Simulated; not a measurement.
**CsAgF₃: relaxation**

Launch command:

```bash
dft run input.yaml --threads 2 --pin off --max-ram 2560MiB --backend cpu --events-out ev --progress --plain --runs-dir out
```

input.yaml:

```yaml
crystal:
  lattice:
    - [4.39212027, -0.07165619, 0.01499523]
    - [-0.07165619, 4.31239669, -0.09905652]
    - [0.01499523, -0.09905652, 4.3743094]
  atoms:
    - { symbol: Cs, position: [0.961857, 0.967126, 0.984881] }
    - { symbol: Ag, position: [0.536235, 0.46729, 0.475541] }
    - { symbol: F, position: [0.002963, 0.490921, 0.502968] }
    - { symbol: F, position: [0.521782, 0.98047, 0.483762] }
    - { symbol: F, position: [0.476441, 0.494985, 0.977735] }
kpoints:
  mp_grid: { grid: [4, 4, 4], shift: [0.0, 0.5, 0.0] }
magnetization:
  spin_polarized: false
scf:
  occupations: { method: fermi_dirac, width: 0.0449 }
  lower_state_search: "off"
hamiltonian:
  pseudopotentials: { kind: paw }
  xc: r2scan
basis:
  ecutwfc: 500
  fft_grid_basis: typed
relax:
  max_steps: 80
  cell: { p_target: 0.0 }
output:
  forces: true
  stress: true
  eigenvalues: true
  bader: false
  populations: true
  elf: true
  write_potential: true
  volumetric_format: npy
  dos:
    e_range: [-12, 8]
    de: 0.05
    projected: { site_lists: { Ag: [Ag], Cs: [Cs], F: [F] } }
  write_density: true
checkpoint:
  read: saved_state
```

Origin of the cell: a known structure type with other elements, at an estimated volume, so it need not be a known compound.

The saved state is a converged single point of the same cell.

Steps («new basis» is an SCF on plane waves selected anew at the same cell):

```
step  ΔF (meV/atom)  max force component (eV/Å)  P (GPa)  volume (Å³)  SCF iterations   step was
   1            0.0                       2.018     4.52        82.79               8   accepted
   2          -54.6                       0.867     0.71        85.86              10   accepted
   3          -67.5                       0.005     0.02        86.34               8   accepted
   4          -67.5                       0.000    -0.01        86.38               9   accepted
   5          -67.9                       0.000    -0.02        86.38               9  new basis
```

Step 1, with forces in eV/Å:

```xyz
5
Lattice="4.392 -0.072 0.015 -0.072 4.312 -0.099 0.015 -0.099 4.374" Properties=species:S:1:pos:R:3:forces:R:3 pbc="T T T" step=1
Cs    4.170    4.004    4.227    0.659    0.286    0.053
Ag    2.329    1.930    2.042   -2.018    0.804    0.134
F    -0.015    2.067    2.152    1.409   -0.243   -0.235
F     2.229    4.143    2.027   -0.179   -0.576   -0.010
F     2.072    2.004    4.235    0.129   -0.272    0.058
```

Step 2, with forces in eV/Å:

```xyz
5
Lattice="4.426 -0.044 0.014 -0.045 4.354 -0.065 0.014 -0.063 4.457" Properties=species:S:1:pos:R:3:forces:R:3 pbc="T T T" step=2
Cs    4.415    4.173    4.348   -0.047   -0.053   -0.024
Ag    2.256    2.003    2.119   -0.867    0.473    0.098
F    -0.039    2.061    2.157    0.663   -0.038   -0.072
F     2.208    4.216    2.103    0.005   -0.325   -0.015
F     2.119    2.027    4.351    0.246   -0.057    0.012
```

Step 5, with forces in eV/Å:

```xyz
5
Lattice="4.435 0.000 0.000 0.000 4.392 -0.001 0.000 0.000 4.434" Properties=species:S:1:pos:R:3:forces:R:3 pbc="T T T" step=5
Cs    4.434    4.305    4.367    0.000    0.000    0.000
Ag    2.217    2.109    2.150    0.000    0.000    0.000
F    -0.001    2.109    2.150    0.000    0.000    0.000
F     2.216    4.305    2.150    0.000    0.000    0.000
F     2.217    2.109    4.367    0.000    0.000    0.000
```

```yaml
Free_energy_lowered_by: 67.9 meV/atom
Volume_change: 4.34 %
Final_pressure: -0.02 GPa
Relaxation_steps_listed: 5
```

Caveats: no moments, though an odd count or open d shells may carry them; the k mesh is coarse if the cell is a metal.

It ran for 35 s on 2 threads of AMD EPYC 9R45 96-Core Processor (Zen 5), with other jobs on the host, peak memory 0.62 GiB, from a saved density.
